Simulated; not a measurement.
The relaxed structure here is a generated cell of BAs: the first start was made by a random draw of sites in a space group, and the end was not matched to a known phase here, so it may be hypothetical. Known forms of BAs include space group No. 216.

A relaxed structure of BAs. Space group I2₁2₁2₁ (No. 24). Method: PBE (plane waves to 420 eV, PAW, scalar-relativistic).

```cif
data_As4B4
_chemical_formula_sum 'As4 B4'
_space_group_name_H-M_alt 'P 1'
_space_group_IT_number 1
_cell_length_a 5.89065
_cell_length_b 5.89065
_cell_length_c 5.89065
_cell_angle_alpha 126.315
_cell_angle_beta 115.782
_cell_angle_gamma 88.443
loop_
_space_group_symop_operation_xyz
  'x, y, z'
loop_
_atom_site_label
_atom_site_type_symbol
_atom_site_fract_x
_atom_site_fract_y
_atom_site_fract_z
_atom_site_occupancy
As1 As 0.65580 0.75000 0.40580 1
As2 As 0.84420 0.25000 0.09420 1
As3 As 0.24234 0.99234 0.25000 1
As4 As 0.25766 0.50766 0.75000 1
B1 B 0.98562 0.73562 0.25000 1
B2 B 0.51438 0.76438 0.75000 1
B3 B 0.75000 0.76288 0.01288 1
B4 B 0.25000 0.73712 0.48712 1
```

```json
{
 "volume_per_atom": "17.58 Å³",
 "band_gap": "zero (metallic)",
 "Density of states at the Fermi level": "about 0.30 states/eV/atom (0.05 eV Fermi–Dirac broadening, 12×12×12 k-mesh)",
 "shortest_distances": "B–B 1.57 Å; As–B 2.17 Å; As–As 2.66 Å",
 "k-mesh": "12×12×12"
}
```

Band energies at high-symmetry points (eV from the Fermi level; labels of this space group; no spin-orbit coupling), from −5 eV up to 3.1 eV:

```json
[
 {"point": "Γ", "energies": "-4.92 -4.49 -3.82 -3.81 -2.69 -1.95 -0.80 -0.43 1.85 2.19 2.35 2.64 2.88 3.09"},
 {"point": "X", "energies": "-4.80 -4.62 -4.31 -3.23 -3.07 -2.48 -1.85 -1.03 -0.86 -0.58 -0.02 1.36 1.47 2.75"},
 {"point": "F2", "energies": "-4.55 -4.15 -4.08 -3.34 -3.01 -2.82 -1.22 -1.10 -0.52 0.50 0.60 1.70 1.95 2.67 2.92"},
 {"point": "Σ0", "energies": "-4.55 -4.15 -4.08 -3.34 -3.01 -2.82 -1.22 -1.10 -0.52 0.50 0.60 1.70 1.95 2.67 2.92"},
 {"point": "Y0", "energies": "-4.68 -2.89 -2.42 -2.23 -2.20 -1.45 -1.03 -0.21 0.51 1.47 1.90 2.40"},
 {"point": "U0", "energies": "-4.68 -2.89 -2.42 -2.23 -2.20 -1.45 -1.03 -0.21 0.51 1.47 1.90 2.40"},
 {"point": "R", "energies": "-4.93 -4.29 -3.38 -2.81 -1.45 -0.79 -0.24 0.15 1.10 1.22 1.23 2.20 2.29 2.39 2.80"},
 {"point": "W", "energies": "-4.45 -4.45 -2.55 -2.55 -1.37 -1.37 -0.65 -0.65 0.35 0.35 1.49 1.49 2.61 2.61"}
]
```

No spin polarisation in the result.

The run could not lose the symmetry of its start: the end is stationary, and may be a saddle point rather than a minimum.
